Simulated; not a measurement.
## Is this Sb₂Se stable against decomposition?

All numbers below come from DFT PBE, scalar-relativistic, plane waves, PAW. Settings: cutoff 420 eV, Γ-centred meshes spaced at most about 0.3 Å⁻¹, and about 0.25 Å⁻¹ or finer for metals (2π included), Gaussian smearing. No spin polarisation.

Energies over the elements count from the elements' standard structures at the same level, with no fitted energy shifts.

Temperature and zero-point effects are left out. No dispersion correction is applied, so the spacing and binding between layers, chains or molecules are poorly described (Sb2Se3 Pnma). Spin–orbit coupling, which can matter for Sb, is left out. The reference form of Se is held partly by dispersion forces, which this level lacks.

The competitors are the elements and 2 reference phases of this chemical system (from databases or known types: Sb2Se3, SbSe), relaxed at the same level; other known phases may be missing.

The candidate was reached from: random cell.

```cif
data_structure
_symmetry_space_group_name_H-M 'Fd-3m:1'
_symmetry_Int_Tables_number 227
_cell_length_a 8.6693
_cell_length_b 8.6693
_cell_length_c 8.6693
_cell_angle_alpha 90.000
_cell_angle_beta 90.000
_cell_angle_gamma 90.000
_cell_volume 651.55
loop_
_atom_site_label
_atom_site_type_symbol
_atom_site_symmetry_multiplicity
_atom_site_Wyckoff_symbol
_atom_site_fract_x
_atom_site_fract_y
_atom_site_fract_z
_atom_site_occupancy
Sb1 Sb 16 c 0.12500 0.12500 0.12500 1
Se1 Se 8 b 0.00000 0.00000 0.50000 1
```

Question: Into what would it decompose?

Answer: Its formation energy is 0.494 eV/atom. The lowest competing mixture at this composition is this:

```csv
phase,space group,source,share of atoms,ΔE_f (eV/atom)
Sb,-,element,0.4444,-0.0015
Sb2Se3,Pnma (No. 62),Materials Project,0.5556,-0.263
```

The lowest database cell of Sb (-0.0015) lies slightly below the reference, hence the non-zero entry.

The mixture lies at -0.147 eV/atom, and the candidate lies 0.64 eV/atom above it. The candidate matches no cell in the subsets of the Crystallography Open Database and the Materials Project at hand. A phase this far over the hull is unlikely to be made.
